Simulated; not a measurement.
Ag₂Rh:
```
Ag2Rh
1.0
    4.72544     0.00000     0.00000
   -2.36272     4.09235     0.00000
    0.00000     0.00000    26.00000
Ag Rh
2 1
Cartesian
  0.00000   2.72823  13.00000
  2.36272   1.36412  13.00000
  0.00000   0.00000  13.00000
```
The run is spin-polarised; directions of the spins, atom by atom: 0 0 ↑.
The layer is periodic in x and y and isolated along z.

Relaxed with PBE. Special points in fractions of this cell's reciprocal vectors: Γ (0.000, 0.000, 0.000); M (0.500, 0.000, 0.000); K (0.333, 0.333, 0.000).

Task: List the band energies nearest the Fermi level at these points for plane-wave PAW PBE.

Result: In eV from the Fermi level; about four levels below and three above (degenerate sets whole), none deeper than 8.9 eV; … stands for higher levels left out; points with the same levels are listed once.

| k | below | above |
|---|---|---|
| Γ ↑ | -1.96 -1.96 -1.53 -0.83 -0.83 | 1.24 4.69 … |
| M ↑ | -1.03 -0.81 -0.32 -0.01 | 2.74 4.24 … |
| K ↑ | -0.96 -0.96 -0.36 -0.14 -0.14 | … |
| Γ ↓ | -1.43 -1.43 -0.40 -0.40 | 0.23 1.35 4.76 |
| M ↓ | -2.01 -1.03 -0.81 -0.37 | 0.16 0.16 0.50 |
| K ↓ | -0.82 -0.82 -0.61 -0.54 -0.54 | 0.23 0.23 0.42 |

Space group P6/mmm. The layer was typed in or built on a layer type; whether it exists free-standing was not checked. It is flat by the symmetry kept. The cell was relaxed with PBE under the symmetry of its start; whether a distortion lowers the energy is not shown. The final state is ferromagnetic, the only order run, not a proven ground state. Scalar-relativistic: spin–orbit coupling is off unless named, which matters more the heavier the elements.

Potentials: the later of the program's two PAW sets.
